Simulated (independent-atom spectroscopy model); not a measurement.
**Ion backscattering of TbCu₃Te₃**

Material: TbCu₃Te₃, density 7.208 g/cm³ (from a DFT-relaxed cell). Simulated ion backscattering from a thin film (Rutherford cross sections with L'Ecuyer screening, mean atomic weights, no energy loss or resonances); ideal resolution, and atoms about as light as the ion give no peak.

Conditions: 1.5 MeV ⁴He ions, scattering angle 165°.

```csv
energy (keV),assignment,relative intensity,kinematic factor,cross section (b/sr)
1171,Cu,31.1,0.7804,1.98
1326,Te,100.0,0.8839,6.35
1359,Tb,51.9,0.9057,9.89
```
